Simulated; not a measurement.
Data:

NaCl:
```
CELL_PARAMETERS angstrom
      0.00000     2.80365     2.80365
      2.80365     0.00000     2.80365
      2.80365     2.80365     0.00000
ATOMIC_POSITIONS crystal
  Na 0.00000 0.00000 0.00000
  Cl 0.50000 0.50000 0.50000
```

This is the r²SCAN-relaxed structure.

Problem. All from r²SCAN (plane waves, PAW), unless another level is named. Give the electronic dielectric constant ε∞ (DFPT).

Solution. 2.41.

Problem. What about the static dielectric constant ε0 (ions relaxed, cell fixed)?

Solution. 5.48.

Problem. Give the Bader charges.

Solution. Na +0.88, Cl -0.88 e.

Space group Fm-3m (rock salt). The r²SCAN relaxation kept the symmetry of its start; of distortions, only those at the zone centre were tested.

Potentials: the earlier of the program's two PAW sets. The files were generated under PBE; for other functionals the program regenerates the frozen cores, and for LDA and PBEsol the local potential too.
